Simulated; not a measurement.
In PBEsol (plane waves, PAW), AlN in the rock salt structure (Fm-3m) relaxes to a = 4.045 Å. Al has 6 nearest neighbours from 2.02 Å (octahedral); N has 6 nearest neighbours from 2.02 Å (octahedral). Against the elements it lies at -1.36 eV/atom, with no fitted shifts.

It is gapped at this level: 4.55 eV (indirect). The valence maximum lies at Γ and the conduction minimum at X (3 equivalent valleys). HSE06 on the same cell gives 6.02 eV. The electron mass is 0.33, 0.33, 0.58 mₑ (principal values).

An equation-of-state fit gives a bulk modulus of 2630 kbar. The relaxed-ion elastic constants in GPa are C11 = 453, C12 = 167, C44 = 312. The elastic constants imply a Debye temperature near 1210 K. Perturbation theory gives ε∞ = 5.17. Letting the ions move raises it to ε0 = 18.4. Born charges are Al +2.97, N -2.97 e. The phonon dispersion is stable (no imaginary branch). Without the LO–TO term the highest mode at Γ lies at 463 cm⁻¹.

This is a known high-pressure phase of the composition, computed here at zero pressure and temperature. Symmetry was held in the PBEsol relaxation. The volume moved by -16 % from the start of the relaxation. The references are the lowest solids computed at this level, not always the standard phases (solids in place of the gases).

Potentials: the later of the program's two PAW sets.
